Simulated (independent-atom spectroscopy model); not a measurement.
# LaGa₂Rh₃: ion backscattering

Material: LaGa₂Rh₃, density 9.269 g/cm³ (from a DFT-relaxed cell). Simulated ion backscattering from a thin film (Rutherford cross sections with L'Ecuyer screening, mean atomic weights, no energy loss or resonances); ideal resolution, and atoms about as light as the ion give no peak.

Conditions: 3 MeV ⁷Li ions, scattering angle 120°.

```
energy (keV)  assignment  relative intensity  kinematic factor  cross section (b/sr)
        2216          Ga                31.5            0.7386                  2.18
        2444          Rh               100.0            0.8147                  4.60
        2578          La                53.5            0.8593                  7.38
```
